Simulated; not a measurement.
**F, first-principles data**

F:
```
F
1.0
    2.84228     1.80650     0.00000
   -2.84228     1.80650     0.00000
   -0.33809     0.00000     6.75468
F
4
Direct
  0.91457   0.40953   0.59376
  0.08543   0.59047   0.40624
  0.40953   0.91457   0.90624
  0.59047   0.08543   0.09376
```

Space group C2/c (No. 15); conventional cell a = 5.6846 Å, b = 3.6130 Å, c = 6.7631 Å, α = 90.00°, β = 92.87°, γ = 90.00°.

Method: PBE+D3(BJ) in a plane-wave PAW code. Geometry: relaxed at this level of theory. Other levels are named where they apply.

**Cell and energy**

```
Item                  Value
---------------  ----------
Volume per atom    17.34 Å³
Density          1.82 g/cm³
```

**Electronic structure**

```
Item                                Value
-----------------------  ----------------
Band gap                 3.05 eV (direct)
Valence-band maximum                 at Γ
Conduction-band minimum              at Γ
```

The PBE+D3(BJ) relaxation kept the symmetry of its start. The substance is a gas or liquid at ambient conditions; this is its low-temperature solid.

Potentials: the later of the program's two PAW sets.
